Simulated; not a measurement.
Band gap from LDA minus that from r²SCAN (eV), each on its own relaxed cell (plane waves, PAW; no spin–orbit coupling, no Hubbard U), by class (classes overlap):

```
class                                  phases   mean  median  mean absolute  10th percentile  90th percentile  share above zero (%)
-------------------------------------  ------  -----  ------  -------------  ---------------  ---------------  --------------------
oxides of main-group metals                15  -0.61   -0.65           0.61            -0.77            -0.44                     0
transition-metal oxides                    15  -0.53   -0.54           0.53            -0.65            -0.38                     0
halides                                    37  -0.76   -0.76           0.76            -0.92            -0.62                     0
sulfides, selenides and tellurides         24  -0.64   -0.65           0.64            -0.80            -0.46                     0
nitrides                                   16  -0.50   -0.50           0.50            -0.82            -0.22                     0
crystals with elements from indium on      54  -0.54   -0.57           0.54            -0.85            -0.16                     0
all crystals                              129  -0.60   -0.64           0.60            -0.85            -0.26                     0
```

Some cases that may be named, with their rank among the 129 from the lowest: LiH, rock salt -1.09 eV (rank 1); MgH2, rutile -0.98 eV (rank 3); BaTe, rock salt -0.64 eV (rank 64); HfO2, fluorite -0.64 eV (rank 65); InAs, zinc blende -0.08 eV (rank 127); LaAs, rock salt -0.08 eV (rank 128). InAs and LaAs have no gap in LDA, so their differences are just the small r²SCAN gaps, cut off at zero, and no sign that the two functionals place the bands alike.

The phases are those computed here (of each formula those with measured values and the lowest at some level), not a balanced benchmark, and neither functional is the truth. Pairs that end in unlike spin orders or unlike minima (c/a over 6 % apart, 30 % for weakly bound crystals), magnets with 4f shells, solids of gases and phases set aside for tests are left out.

1 hold 4f electrons in the valence, where a lower state may exist. 9 are weakly bound layers, chains or molecules. 1 relaxed far from the usual cell at some level.

Not the usual ambient phase: HfO2, fluorite. Standing as an ambient phase not checked: LaAs, rock salt. Unstable at this level: HfO2, fluorite with LDA. All cells were relaxed under the symmetry of their starts (and spin orders); stability against distortions was not tested throughout. Named crystals with no word on spin ran without spin polarisation. Scalar-relativistic: spin–orbit coupling is off unless named, which matters more the heavier the elements.

Potentials: the later of the program's two PAW sets.

The program is a plane-wave DFT code.
